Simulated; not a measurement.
**MgHgBr3 and its competing phases**

Computed with DFT PBE, scalar-relativistic, plane waves, PAW. Settings: cutoff 420 eV, Γ-centred meshes spaced at most about 0.3 Å⁻¹, and about 0.25 Å⁻¹ or finer for metals (2π included), Gaussian smearing. No spin polarisation.

Energies over the elements count from the elements' standard structures at the same level, with no fitted energy shifts. The references include crystalline Br and crystalline Hg.

All energies are static (0 K, no zero-point motion). Weakly bound directions are ill-defined at this level, which has no dispersion term (MgHgBr3 P4mm, HgBr I4/mmm, MgBr2 P-3m1). Spin–orbit coupling, which can matter for Hg, is left out. In MgHgBr3 P4mm an odd number of electrons in the primitive cell allows no gap without spin; a larger cell or a magnetic state could open one. The reference form of Br is held partly by dispersion forces, which this level lacks.


The candidate was reached from: PrBPt3 type (P4mm).

```
Mg Hg Br
1.0
     5.04548    0.00000    0.00000
     0.00000    5.04548    0.00000
     0.00000    0.00000    7.97842
Mg Hg Br
1 1 3
Direct
  0.00000 0.00000 0.30418
  0.50000 0.50000 0.67259
  0.00000 0.50000 0.39293
  0.50000 0.50000 0.00996
  0.50000 0.00000 0.39293
```

Task: Into what would it decompose?

Result: Its formation energy is -0.597 eV/atom. The lowest competing mixture at this composition is this:

```tsv
phase	space group	source	share of atoms	ΔE_f (eV/atom)
HgBr	I4/mmm (No. 139)	Materials Project	0.4000	-0.439
MgBr2	P-3m1 (No. 164)	Materials Project	0.6000	-1.510
```

The mixture lies at -1.082 eV/atom, and the candidate lies at least 0.49 eV/atom above it (0.48 eV/atom from unrounded values). The candidate matches no cell in the subsets of the Crystallography Open Database and the Materials Project at hand. The margin is far too high for a likely synthesis.
